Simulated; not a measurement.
(110) slab cut from the bulk of SrTiO₃, 15 Å of vacuum:

```
CELL_PARAMETERS angstrom
3.89112 0.00000 0.00000
0.00000 5.50287 0.00000
0.00000 0.00000 23.25431
ATOMIC_POSITIONS crystal
Sr 0.00000 0.50000 0.32252
Ti 0.50000 0.00000 0.32252
O 0.00000 0.00000 0.32252
O 0.50000 0.75000 0.38168
O 0.50000 0.25000 0.38168
Sr 0.00000 0.00000 0.44084
Ti 0.50000 0.50000 0.44084
O 0.00000 0.50000 0.44084
O 0.50000 0.25000 0.50000
O 0.50000 0.75000 0.50000
Sr 0.00000 0.50000 0.55916
Ti 0.50000 0.00000 0.55916
O 0.00000 0.00000 0.55916
O 0.50000 0.75000 0.61832
O 0.50000 0.25000 0.61832
Sr 0.00000 0.00000 0.67748
Ti 0.50000 0.50000 0.67748
O 0.00000 0.50000 0.67748
```

Computed with DFT PBEsol, scalar-relativistic, plane waves, PAW. Plane waves to 420 eV, a k mesh through Γ of 7×5×1 on the computed 18-atom cell and Gaussian smearing (0.05 eV); no spin polarisation. The cell repeats along c with a dipole correction in the vacuum.

This base run converges in 13 iterations with a largest force of 2.476 eV/Å and a work function of 3.58 eV on the top face.

One setting at a time is then changed, some of them on purpose to poor values; changes count from the base run, energies are extrapolated to zero smearing, atoms stay where they are, a change of functional drops any dispersion correction, and risky runs are capped at 50 to 100 iterations. The slab isn't stoichiometric (Sr2Ti2O5).

Question: What does each change do? at most 2 SCF iterations; at most 5 SCF iterations; occupations fermi-dirac 0.3 eV; occupations gaussian 0.01 eV; k mesh 2×2×1; functional LDA; functional r2SCAN (500 eV); no dipole correction, vacuum of 5 Å.

Answer:
| change | outcome | SCF iterations | ΔE (meV/atom) | Δφ top (eV) | largest force (eV/Å) | largest change of a force (eV/Å) |
| --- | --- | --- | --- | --- | --- | --- |
| at most 2 SCF iterations | not converged | 2 |  |  |  |  |
| at most 5 SCF iterations | not converged | 5 |  |  |  |  |
| occupations fermi-dirac 0.3 eV | converged | 11 | -13.7 | -0.09 | 2.445 | 0.149 |
| occupations gaussian 0.01 eV | converged | 14 | +0.1 | -0.02 | 2.420 | 0.056 |
| k mesh 2×2×1 | converged | 13 | +27.4 | 0.00 | 2.965 | 0.489 |
| functional LDA | converged | 13 |  | +0.11 | 2.908 | 0.432 |
| functional r2SCAN (500 eV) | converged | 13 |  | +0.09 | 2.248 | 0.228 |
| no dipole correction, vacuum of 5 Å | converged | 13 | -47.9 |  | 2.186 | 0.290 |

Spin polarisation was left out, and a magnetic state may lie lower. The smearing is narrow for a metal on this mesh. In some of the runs charge leaks into the vacuum, so their work functions can be off.

Cost: 9 runs of about 3.9 core-minutes in all, on AMD EPYC 9R45 (Zen 5) (shared hosts).